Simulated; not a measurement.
## TaAl: rattling a relaxed structure

The structure comes from a generated guess, relaxed at this level; another structure or a mixture of phases may lie lower.

Level of theory: DFT PBE, scalar-relativistic, plane waves, PAW. Cutoff 420 eV; k points 18×18×10 on the computed 2-atom cell (Γ-centred); Gaussian smearing, width 0.10 eV; no spin polarisation.

The cell below (2 atoms, space group P-6m2 (No. 187)) is relaxed within its symmetry.

```cif
data_structure
_symmetry_space_group_name_H-M 'P 1'
_symmetry_Int_Tables_number 1
_cell_length_a 2.9339
_cell_length_b 2.9339
_cell_length_c 4.6337
_cell_angle_alpha 90.000
_cell_angle_beta 90.000
_cell_angle_gamma 120.000
_cell_volume 34.54
loop_
_atom_site_label
_atom_site_type_symbol
_atom_site_fract_x
_atom_site_fract_y
_atom_site_fract_z
_atom_site_occupancy
Ta1 Ta 0.33333 0.66667 0.50000 1
Al1 Al 0.00000 0.00000 0.00000 1
```

For the test a repeat of it with 8 atoms (edges 4.63, 5.87, 5.87 Å) was strained at random (σ = 1.5 % a component), the atoms were moved at random (σ = 0.05 Å), and all was relaxed again on a coarse 6×6×6 mesh (in the run’s order of axes) with 0.20 eV smearing, with no symmetry imposed.

Spin–orbit coupling, which can matter for Ta, is left out.

Task: What happens?

Result: It returns, within 1 meV/atom of the unmoved cell on that mesh and with the same symmetry when read at 0.1 Å. No instability shows in this cell; modes of other wave vectors, which need another repeat, aren't tested.

Wall-clock times, where recorded: PBE single point (8 atoms), 7.6 s; PBE cell relaxation (2 runs, 2 to 8 atoms), 23 s to 2.9 min each. They ran on one thread of Intel Xeon Platinum 8488C (Sapphire Rapids). Launch command: `dft run input.yaml --threads 1 --pin off --max-ram 2560MiB --backend cpu --events-out ev --progress --plain --runs-dir out`. Each time covers all that its run computed. The hosts were shared, so the times are rough. The program was a development build.
